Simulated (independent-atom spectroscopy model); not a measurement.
## Electron backscattering and penetration of NaLiV₂O₆

Material: NaLiV₂O₆, density 2.594 g/cm³ (from a DFT-relaxed cell). Monte Carlo simulation with 6000 electron tracks, free-atom Dirac elastic cross sections and the Joy-Luo stopping power; no straggling, secondaries or channelling.

Beam tilt 45° from the normal.

| beam (keV) | backscatter coefficient | mean exit energy / beam energy | depth holding 99 % of tracks (nm) | median deposition depth (nm) | radius holding 90 % of exits (nm) |
| --- | --- | --- | --- | --- | --- |
| 3 | 0.26 | 0.65 | 130 | 40 | 89 |
| 15 | 0.28 | 0.68 | 1900 | 590 | 1400 |
| 30 | 0.27 | 0.66 | 6400 | 2000 | 4500 |

Run: 1.2 s of CPU time on 1 thread of Intel(R) Xeon(R) Processor @ 2.60GHz (shared host), peak memory 0.87 GiB.
